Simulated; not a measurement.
An input:

Input:
```yaml
crystal:
  lattice:
    - [2.6984954148, 0.0, 0.0]
    - [-1.3492477074, 2.3369655813, 0.0]
    - [0.0, 0.0, 4.2646395876]
  atoms:
    - { symbol: Ru, position: [0.3333333333, 0.6666666667, 0.75] }
    - { symbol: Ru, position: [0.6666666667, 0.3333333333, 0.25] }
kpoints:
  mp_grid: { grid: [17, 17, 10] }
  band_path:
    path:
      - [[0.0, 0.0, 0.0], [0.5, 0.0, 0.0], [0.3333333333, 0.3333333333, 0.0], [0.0, 0.0, 0.0], [0.0, 0.0, 0.5], [0.5, 0.0, 0.5], [0.3333333333, 0.3333333333, 0.5], [0.0, 0.0, 0.5]]  # Γ-M-K-Γ-A-L-H-A
      - [[0.5, 0.0, 0.5], [0.5, 0.0, 0.0]]  # L-M
      - [[0.3333333333, 0.3333333333, 0.5], [0.3333333333, 0.3333333333, 0.0]]  # H-K
    npoints: 12
basis: { xc_grid: 2 }
hamiltonian:
  xc: pbe
  dispersion: d3bj
  pseudopotentials: { kind: paw }
scf:
  n_extra_bands: 8
  convergence: { dr2_threshold: 0.0000000001 }
  occupations: { method: gaussian, width: 0.1 }
checkpoint: { write: metal.run }
output:
  forces: true
  stress: true
  eigenvalues: true
  cutoff_correction: 700 eV
  dos:
    e_range: [-15.0, 12.0]
    de: 0.05
    nscf_kmesh: { grid: [26, 26, 15] }
    projected: { site_lists: { cell: [Ru] } }
```

Question: How many symmetry operations and irreducible k-points will the run report?

Answer: 24 operations, 198 of 2890 k-points.

Question: With a cutoff of 420 eV, how many plane waves at Γ?

Answer: 537.

It took around 24 core-seconds (rough) on shared server cores.

Space group P6_3/mmc (hcp (Mg type)). The cell was relaxed with PBE+D3(BJ) under the symmetry of its start. No spin polarisation was allowed. The pairwise dispersion correction was not fitted to metals.

Potentials: the later of the program's two PAW sets.

The program is a plane-wave DFT code.
